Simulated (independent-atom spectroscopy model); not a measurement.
Model calculation of the refractive index n = 1 − δ + i β from Henke atomic scattering factors, independent atoms; the tables cover 30 eV to 30 keV.

The intended calculation: Gd₃Cu₄Ge₄, density 8.612 g/cm³, photon energy 6930.3 eV.

Task: This was typed. What does the program do?

```yaml
formula: Gd3Cu4Ge4
density: 8612   # g/cm3
photon_energy: 6930.3   # eV
```

Result: It runs and returns δ = 2.914e-02, β = 1.545e-03. The density was typed in kg/m³, 1000 times too large, and δ and β scale with it. The sound input gives δ = 2.914e-05 and β = 1.545e-06.
